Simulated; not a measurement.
Na3Bi:
```cif
data_Bi2Na6
_chemical_formula_sum 'Na6 Bi2'
_space_group_name_H-M_alt 'P 1'
_space_group_IT_number 1
_cell_length_a 5.41336
_cell_length_b 5.41336
_cell_length_c 9.63387
_cell_angle_alpha 90.000
_cell_angle_beta 90.000
_cell_angle_gamma 120.000
loop_
_space_group_symop_operation_xyz
  'x, y, z'
loop_
_atom_site_label
_atom_site_type_symbol
_atom_site_fract_x
_atom_site_fract_y
_atom_site_fract_z
_atom_site_occupancy
Na1 Na 0.33333 0.66667 0.91739 1
Na2 Na 0.66667 0.33333 0.08261 1
Na3 Na 0.66667 0.33333 0.41739 1
Na4 Na 0.33333 0.66667 0.58261 1
Na5 Na 0.00000 0.00000 0.25000 1
Na6 Na 0.00000 0.00000 0.75000 1
Bi1 Bi 0.66667 0.33333 0.75000 1
Bi2 Bi 0.33333 0.66667 0.25000 1
```

Relaxed with the unnamed program at the PBEsol level (PAW). Indices refer to the conventional cell of P6_3/mmc, a = 5.4134 Å, b = 5.4134 Å, c = 9.6339 Å, α = 90.00°, β = 90.00°, γ = 120.00°.

**Question.** Simulate the powder diffraction pattern (Cu Kα, λ = 1.54184 Å; lines above 1 %) up to 2θ = 90°.

**Answer.** Simulated powder pattern, Cu Kα, λ = 1.54184 Å (kinematic, ideal powder, no thermal factors, no anomalous dispersion; the 30 strongest lines at most, above 1 %, up to 2θ = 90°):

| 2θ (°) | d (Å) | I/Imax (%) | hkl |
|---|---|---|---|
| 18.42 | 4.817 | 39 | (0002) |
| 18.93 | 4.688 | 28 | (1 0 -1 0) |
| 21.07 | 4.215 | 100 | (1 0 -1 1) |
| 26.53 | 3.360 | 10 | (1 0 -1 2) |
| 33.10 | 2.707 | 53 | (1 1 -2 0) |
| 33.83 | 2.649 | 62 | (1 0 -1 3) |
| 37.34 | 2.408 | 7.0 | (0004) |
| 38.14 | 2.360 | 39 | (1 1 -2 2) |
| 38.40 | 2.344 | 4.8 | (2 0 -2 0) |
| 39.57 | 2.278 | 21 | (2 0 -2 1) |
| 48.06 | 1.893 | 23 | (2 0 -2 3) |
| 50.74 | 1.799 | 18 | (1 1 -2 4) |
| 51.26 | 1.782 | 10 | (1 0 -1 5) |
| 51.58 | 1.772 | 4.2 | (2 1 -3 0) |
| 52.51 | 1.743 | 19 | (2 1 -3 1) |
| 59.12 | 1.563 | 10.0 | (3 0 -3 0) |
| 59.59 | 1.551 | 25 | (2 1 -3 3) |
| 62.39 | 1.488 | 5.8 | (2 0 -2 5) |
| 62.48 | 1.486 | 9.7 | (3 0 -3 2) |
| 67.87 | 1.381 | 13 | (1 1 -2 6) |
| 69.45 | 1.353 | 6.1 | (2 2 -4 0) |
| 71.44 | 1.321 | 4.1 | (1 0 -1 7) |
| 72.04 | 1.311 | 6.5 | (3 0 -3 4) |
| 72.47 | 1.304 | 7.7 | (2 1 -3 5) |
| 72.56 | 1.303 | 6.3 | (2 2 -4 2) |
| 73.49 | 1.289 | 7.5 | (3 1 -4 1) |
| 79.53 | 1.205 | 11 | (3 1 -4 3) |
| 81.60 | 1.180 | 4.8 | (2 2 -4 4) |
| 87.01 | 1.120 | 6.8 | (3 0 -3 6) |
| 88.89 | 1.101 | 4.2 | (4 0 -4 3) |

The workflow started from a Materials Project entry (that database holds measured and hypothetical structures alike); the Crystallography Open Database files this formula in space group No. 194, but the cells were not matched. Whether it is the stable phase at ambient conditions was not checked. Symmetry was held in the PBEsol relaxation; whether a distortion lowers the energy is not shown. Axis ratios of metals converge slowly with the k-mesh, so a and c are less sure than the volume. Scalar-relativistic: spin–orbit coupling is off unless named, which matters more the heavier the elements.

Potentials: the later of the program's two PAW sets.
